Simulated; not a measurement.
Input:

Input:
```yaml
crystal:
  lattice:
    - [4.2553542721, 0.0, 0.0]
    - [0.0, 4.2765046905, 0.0]
    - [0.0, 0.0, 2.8200724132]
  atoms:
    - { symbol: Co, position: [0.6453622897, 0.7451158569, 0.0] }
    - { symbol: Co, position: [0.3546377103, 0.2548841431, 0.0] }
    - { symbol: Co, position: [0.8546377103, 0.2451158569, 0.5] }
    - { symbol: Co, position: [0.1453622897, 0.7548841431, 0.5] }
    - { symbol: C, position: [0.0, 0.0, 0.0] }
    - { symbol: C, position: [0.5, 0.5, 0.5] }
kpoints:
  mp_grid: { grid: [10, 10, 14] }
basis: { xc_grid: 2 }
hamiltonian:
  xc: lda
  pseudopotentials: { kind: paw }
scf:
  occupations: { method: gaussian, width: 0.05 }
relax:
  f_tol: 0.002
  max_steps: 60
  cell: { stress_tol: 0.03 }
output: { eigenvalues: true }
```

Output (shortened):

```
Pseudopotential: Co, paw, valence charge 17
Pseudopotential: C, paw, valence charge 4
Functional definition: SPW92
Crystal: 6 atoms, lattice volume = 51.320 Å³
Basis set: ecut = 420 eV, 1009 PW (Γ), exchange–correlation on 60×60×40 points (8 copies of the dense FFT grid, shifted against one another)
Bands: 46, of which v1, the nominal top of the filled ones, is band 38 counted from 1 (37 counted from 0)
Symmetry: 8 space group operations
Space group: Pnnm (ITA 58), of the structure as read, at distance tolerance 3.7e-5 Å
k-points: 288 of 1400
SCF iter   1: F=—  HF=-20737.218541 eV  |F-HF|=—  |Δ(HF+E_count)|=         —  Δρ=1.35e-2  dr2=2.89e-2  ethr=1.77e-3  ⟨swp⟩=6.1  Hψ=45127  notcnv=0  defer=98
preconditioner: auto → Kerker (q_TF=auto, 2.913 Å⁻¹)
SCF iter   2: F=—  HF=-20737.210977 eV  |F-HF|=—  |Δ(HF+E_count)|=   7.56e-3  Δρ=5.06e-3  dr2=5.28e-3  ethr=3.81e-5  ⟨swp⟩=2.1  Hψ=23860  notcnv=0  defer=556
SCF iter   3: F=—  HF=-20737.209869 eV  |F-HF|=—  |Δ(HF+E_count)|=   1.11e-3  Δρ=1.74e-3  dr2=8.33e-4  ethr=6.94e-6  ⟨swp⟩=2.1  Hψ=17812  notcnv=0  defer=556
SCF iter   4: F=—  HF=-20737.209675 eV  |F-HF|=—  |Δ(HF+E_count)|=   1.94e-4  Δρ=2.77e-4  dr2=3.04e-5  ethr=1.10e-6  ⟨swp⟩=2.0  Hψ=16156  notcnv=0  defer=556
SCF iter   5: F=—  HF=-20737.209676 eV  |F-HF|=—  |Δ(HF+E_count)|=   7.29e-7  Δρ=7.68e-5  dr2=2.25e-6  ethr=4.00e-8  ⟨swp⟩=2.1  Hψ=17544  notcnv=0  defer=556
SCF iter   6: F=—  HF=-20737.209675 eV  |F-HF|=—  |Δ(HF+E_count)|=   3.20e-7  Δρ=2.91e-5  dr2=1.99e-7  ethr=2.96e-9  ⟨swp⟩=2.0  Hψ=17408  notcnv=0  defer=556
SCF iter   7: F=-20737.209675 eV  HF=-20737.209675 eV  |F-HF|=2.98e-8  |Δ(HF+E_count)|=   2.04e-8  Δρ=1.22e-5  dr2=5.22e-8  ethr=1.32e-10  ⟨swp⟩=8.3  Hψ=52442  notcnv=0
SCF 1 converged in 7 iterations: F = -20737.209675 eV  dr2 = 5.22e-8
relax step   1: F+E_penalty+E_count = -20737.20967539 eV  Δ(F+E_penalty+E_count) = +0.000e0 eV  max|allowed force component| = 1.428e-3 eV/Å  Δτ_max = 0.0000 Å  P = -0.039 GPa  Ω = 51.320 Å³  (7 SCF iters, dr2 threshold 1.00e-7 eV, accepted)
Crystal: 6 atoms, lattice volume = 51.317 Å³
iter 1 solved again at ethr=4.44e-10 eV; its pass at ethr=3.10e-3 eV (dr2=3.37e-7 eV) is discarded
SCF iter   1: F=—  HF=-20737.209687 eV  |F-HF|=—  |Δ(HF+E_count)|=         —  Δρ=3.04e-5  dr2=3.17e-7  ethr=4.44e-10  ⟨swp⟩=2.9  Hψ=53642  notcnv=0
preconditioner: auto → Kerker (q_TF=auto, 2.913 Å⁻¹)
SCF iter   2: F=—  HF=-20737.209687 eV  |F-HF|=—  |Δ(HF+E_count)|=   5.38e-8  Δρ=1.35e-5  dr2=8.68e-8  ethr=4.17e-10  ⟨swp⟩=1.0  Hψ=13248  notcnv=0
SCF iter   3: F=—  HF=-20737.209687 eV  |F-HF|=—  |Δ(HF+E_count)|=   2.14e-8  Δρ=4.18e-6  dr2=9.81e-9  ethr=1.14e-10  ⟨swp⟩=2.0  Hψ=19038  notcnv=0
iter 4 did not close the SCF: its close was put off for the readings that it lacked (scf_convergence_deferred on its scf_iter line)
SCF iter   4: F=-20737.209687 eV  HF=-20737.209687 eV  |F-HF|=1.31e-9  |Δ(HF+E_count)|=   2.37e-9  Δρ=2.12e-6  dr2=1.89e-9  ethr=1.29e-11  ⟨swp⟩=2.3  Hψ=18806  notcnv=0
iter 5 did not close the SCF: its close was put off for the readings that it lacked (scf_convergence_deferred on its scf_iter line)
SCF iter   5: F=-20737.209687 eV  HF=-20737.209687 eV  |F-HF|=6.55e-11  |Δ(HF+E_count)|=  4.40e-10  Δρ=7.81e-7  dr2=1.20e-10  ethr=2.49e-12  ⟨swp⟩=2.0  Hψ=17542  notcnv=0
SCF iter   6: F=-20737.209687 eV  HF=-20737.209687 eV  |F-HF|=1.46e-11  |Δ(HF+E_count)|=  1.82e-11  Δρ=1.60e-7  dr2=9.80e-12  ethr=1.00e-12  ⟨swp⟩=2.1  Hψ=38623  notcnv=0
SCF 2 converged in 6 iterations: F = -20737.209687 eV  dr2 = 9.80e-12
relax step   2: F+E_penalty+E_count = -20737.20968687 eV  Δ(F+E_penalty+E_count) = -1.148e-5 eV  max|allowed force component| = 1.257e-3 eV/Å  Δτ_max = 0.0000 Å  P = -0.019 GPa  Ω = 51.317 Å³  energy of the carried Pulay correction = +1.031e-5 eV  (6 SCF …
Crystal: 6 atoms, lattice volume = 51.313 Å³
iter 1 solved again at ethr=4.80e-10 eV; its pass at ethr=3.10e-3 eV (dr2=3.65e-7 eV) is discarded
SCF iter   1: F=—  HF=-20737.209702 eV  |F-HF|=—  |Δ(HF+E_count)|=         —  Δρ=5.14e-5  dr2=3.76e-7  ethr=4.80e-10  ⟨swp⟩=3.4  Hψ=59184  notcnv=0
preconditioner: auto → Kerker (q_TF=auto, 2.913 Å⁻¹)
SCF iter   2: F=—  HF=-20737.209702 eV  |F-HF|=—  |Δ(HF+E_count)|=   1.14e-7  Δρ=2.35e-5  dr2=9.52e-8  ethr=4.80e-10  ⟨swp⟩=1.0  Hψ=13248  notcnv=0
SCF iter   3: F=—  HF=-20737.209702 eV  |F-HF|=—  |Δ(HF+E_count)|=   3.08e-8  Δρ=4.29e-6  dr2=7.17e-9  ethr=1.25e-10  ⟨swp⟩=2.0  Hψ=24213  notcnv=0
iter 4 did not close the SCF: its close was put off for the readings that it lacked (scf_convergence_deferred on its scf_iter line)
SCF iter   4: F=-20737.209702 eV  HF=-20737.209702 eV  |F-HF|=7.46e-10  |Δ(HF+E_count)|=   2.10e-9  Δρ=1.69e-6  dr2=1.03e-9  ethr=9.44e-12  ⟨swp⟩=2.9  Hψ=25345  notcnv=0
iter 5 did not close the SCF: its close was put off for the readings that it lacked (scf_convergence_deferred on its scf_iter line)
SCF iter   5: F=-20737.209702 eV  HF=-20737.209702 eV  |F-HF|=3.27e-11  |Δ(HF+E_count)|=  2.76e-10  Δρ=6.14e-7  dr2=8.61e-11  ethr=1.36e-12  ⟨swp⟩=2.1  Hψ=18038  notcnv=0
SCF iter   6: F=-20737.209702 eV  HF=-20737.209702 eV  |F-HF|=7.28e-12  |Δ(HF+E_count)|=  7.28e-12  Δρ=1.55e-7  dr2=8.16e-12  ethr=1.00e-12  ⟨swp⟩=2.2  Hψ=38738  notcnv=0
SCF 3 converged in 6 iterations: F = -20737.209702 eV  dr2 = 8.16e-12
relax step   3: F+E_penalty+E_count = -20737.20970215 eV  Δ(F+E_penalty+E_count) = -1.529e-5 eV  max|allowed force component| = 6.659e-4 eV/Å  Δτ_max = 0.0002 Å  P = +0.005 GPa  Ω = 51.313 Å³  energy of the carried Pulay correction = +2.451e-5 eV  (6 SCF …
Crystal: 6 atoms, lattice volume = 51.313 Å³
iter 1 solved again at ethr=1.55e-7 eV; its pass at ethr=3.10e-3 eV (dr2=1.18e-4 eV) is discarded
SCF iter   1: F=—  HF=-20737.209686 eV  |F-HF|=—  |Δ(HF+E_count)|=         —  Δρ=2.66e-6  dr2=1.67e-9  ethr=1.55e-7  ⟨swp⟩=3.9  Hψ=78784  notcnv=0
preconditioner: auto → Kerker (q_TF=auto, 2.913 Å⁻¹)
SCF iter   2: F=—  HF=-20737.209686 eV  |F-HF|=—  |Δ(HF+E_count)|=   7.60e-7  Δρ=1.10e-6  dr2=1.69e-10  ethr=2.20e-12  ⟨swp⟩=3.9  Hψ=39119  notcnv=0
SCF iter   3: F=—  HF=-20737.209686 eV  |F-HF|=—  |Δ(HF+E_count)|=  5.46e-11  Δρ=5.69e-7  dr2=4.52e-11  ethr=1.00e-12  ⟨swp⟩=1.0  Hψ=13248  notcnv=0
iter 4 did not close the SCF: its close was put off for the readings that it lacked (scf_convergence_deferred on its scf_iter line)
SCF iter   4: F=-20737.209686 eV  HF=-20737.209686 eV  |F-HF|=7.28e-12  |Δ(HF+E_count)|=  7.28e-12  Δρ=1.16e-7  dr2=3.52e-12  ethr=1.00e-12  ⟨swp⟩=1.0  Hψ=13248  notcnv=0
iter 5 did not close the SCF: its close was put off for the readings that it lacked (scf_convergence_deferred on its scf_iter line)
SCF iter   5: F=-20737.209686 eV  HF=-20737.209686 eV  |F-HF|=3.64e-12  |Δ(HF+E_count)|=    0.00e0  Δρ=4.62e-8  dr2=8.92e-13  ethr=1.00e-12  ⟨swp⟩=1.0  Hψ=13248  notcnv=0
iter 6 did not close the SCF: its close was put off for the readings that it lacked (scf_convergence_deferred on its scf_iter line)
SCF iter   6: F=-20737.209686 eV  HF=-20737.209686 eV  |F-HF|=0.00e0  |Δ(HF+E_count)|=    0.00e0  Δρ=2.94e-8  dr2=3.04e-13  ethr=1.00e-12  ⟨swp⟩=1.0  Hψ=13248  notcnv=0
iter 7 did not close the SCF: its close was put off for the readings that it lacked (scf_convergence_deferred on its scf_iter line)
SCF iter   7: F=-20737.209686 eV  HF=-20737.209686 eV  |F-HF|=0.00e0  |Δ(HF+E_count)|=  7.28e-12  Δρ=8.60e-9  dr2=2.41e-14  ethr=1.00e-12  ⟨swp⟩=1.0  Hψ=13248  notcnv=0
SCF iter   8: F=-20737.209686 eV  HF=-20737.209686 eV  |F-HF|=0.00e0  |Δ(HF+E_count)|=  3.64e-12  Δρ=2.03e-9  dr2=7.47e-16  ethr=1.00e-12  ⟨swp⟩=2.6  Hψ=39426  notcnv=0
SCF 4 converged in 8 iterations: F = -20737.209686 eV  dr2 = 7.47e-16
relax step   4: F+E_penalty+E_count = -20737.20968558 eV  Δ(F+E_penalty+E_count) = +1.657e-5 eV  max|allowed force component| = 6.648e-4 eV/Å  Δτ_max = 0.0000 Å  P = +0.004 GPa  Ω = 51.313 Å³  stress off target by 4.16e-3 GPa  SCF on the basis re-selected at …
basis re-selected at this cell: Δ(F+E_penalty+E_count) = +1.657e-5 eV, ΔP = -0.001 GPa vs the last step
the relaxation is at rest under the 8 symmetry operations that the run kept from its start: a minimum is not shown …
SCF converged after 8 iterations
Stability not checked: this state was not tested for a lower state beside it, because too few of the mixer's solves of this state at the end of the SCF gave a …
Free energy (F): -20737.209686 eV
Harris-Foulkes:  -20737.209686 eV  (|F-HF|=0.00e0)
Internal energy: -20737.203587 eV  (E = F + TS)
E sigma→0 (E₀):  -20737.206636 eV
Entropy (-TS):   -0.006098 eV (-1.016 meV/atom)
Fermi energy:    18.592749 eV
--- Per-component energies (eV) ---
  E_band       = -900.663520
  E_kinetic    = 2010.974725
  E_local      = -11865.342533  (includes V_loc(G=0)·N_el)
  E_nonlocal   = 1902.504079
  E_hartree    = 4988.199487
  E_xc         = -731.689923
  E_vxc        = -944.763107  (∫ρ·V_xc dr)
  E_paw        = -5997.846942  (= ΣΔE_a)
  E_vpaw       = -1980.435911  (= ΣTr[D̂ρ^β])
  E_aug_tail   = 0.000254  (compensation charges beyond the density's cutoff)
  E_ewald      = -11045.801402
  E_core_change = 1.798667  (= ΣΔE_core)
  E_smearing   = -0.006098  (= −TS)
  E_closure    =  0.000000  (closes the sum)
  Σ components = -20737.209686   (vs F -20737.209686, Δ=0.00e0)
  [band-id]    e_kinetic+e_local+e_nonlocal+2·e_hartree+e_vxc+e_vpaw+e_augmentation_tail = -900.663520   (vs E_band -900.663520, Δ=-3.28e-7)
--- Forces (eV/Å), atoms counted from 1 ---
  atom   1  Co    -0.00066479    -0.00009822     0.00000000
  atom   2  Co     0.00066479     0.00009822     0.00000000
  atom   3  Co     0.00066479    -0.00009822     0.00000000
  atom   4  Co    -0.00066479     0.00009822     0.00000000
  atom   5  C      0.00000000     0.00000000     0.00000000
  atom   6  C      0.00000000     0.00000000     0.00000000
  max |Σ_I F_I| component: 0.0 eV/Å
--- Stress (GPa, compression-positive) ---
        0.004162       0.000000       0.000000
        0.000000       0.004138       0.000000
        0.000000       0.000000       0.002660
  P = ⅓ Tr σ = 0.0037 GPa (0.037 kbar)
--- Band table (eV; the first three rows and the last of 288) ---
  k-point 0: bands = ["-75.6749", "-75.6390", "-75.6324", "-75.6230", "-39.8082", "-39.6589", "-39.6374", "-39.5731", "-39.4441", "-39.3876", "-39.3501", "-39.3422", "-39.1603", "-39.0296", "-39.0111", "-38.9786", "4.0551", "6.9907", "11.0734", "11.7352", …
  k-point 1: bands = ["-75.6742", "-75.6386", "-75.6327", "-75.6230", "-39.8058", "-39.6573", "-39.6393", "-39.5736", "-39.4454", "-39.3898", "-39.3532", "-39.3462", "-39.1582", "-39.0291", "-39.0127", "-38.9794", "4.1305", "7.0061", "11.1544", "11.8065", …
  k-point 2: bands = ["-75.6721", "-75.6375", "-75.6338", "-75.6230", "-39.7989", "-39.6524", "-39.6450", "-39.5751", "-39.4490", "-39.3958", "-39.3619", "-39.3574", "-39.1520", "-39.0276", "-39.0176", "-38.9817", "4.3519", "7.0470", "11.3894", "12.0097", …
  k-point 287: bands = ["-75.6413", "-75.6413", "-75.6356", "-75.6356", "-39.7411", "-39.7411", "-39.6053", "-39.6053", "-39.4401", "-39.4401", "-39.4176", "-39.4176", "-39.0701", "-39.0701", "-39.0040", "-39.0040", "6.7618", "6.7618", "11.8688", "11.8688", …
--- Relaxed structure (3 steps of the walk, 3 accepted, 1 SCFs on fresh bases) ---
  F+E_penalty+E_count = -20737.20968558 eV   max|allowed force component| = 6.648e-4 eV/Å   (the final SCF, on the basis selected at the relaxed cell)
  cell:  # Å, volume = 51.3129 Å³
    - [4.254724302276235, 0.0, 0.0]
    - [0.0, 4.276942079958632, 0.0]
    - [0.0, 0.0, 2.8198214852081454]
  atoms:
    - { symbol: Co, position: [0.6453153393859882, 0.7451278701285469, 0.0] }
    - { symbol: Co, position: [0.35468466061401177, 0.25487212987145313, 0.0] }
    - { symbol: Co, position: [0.854684660614012, 0.24512787012854695, 0.49999999999999994] }
    - { symbol: Co, position: [0.14531533938598828, 0.7548721298714531, 0.49999999999999994] }
    - { symbol: C, position: [0.0, 0.0, 0.0] }
    - { symbol: C, position: [0.5, 0.5, 0.49999999999999994] }
```

Cost: roughly 2.0 core-minutes on shared cores.

The first step of the workflow began from a Materials Project structure, measured or hypothetical; the Crystallography Open Database files this formula in space group No. 58, but the cells were not matched. Its standing as an ambient phase is unchecked. Symmetry was held in the LDA relaxation; whether a distortion lowers the energy is not shown. No spin polarisation was allowed.

Potentials: the later of the program's two PAW sets.

The program is a plane-wave DFT code.
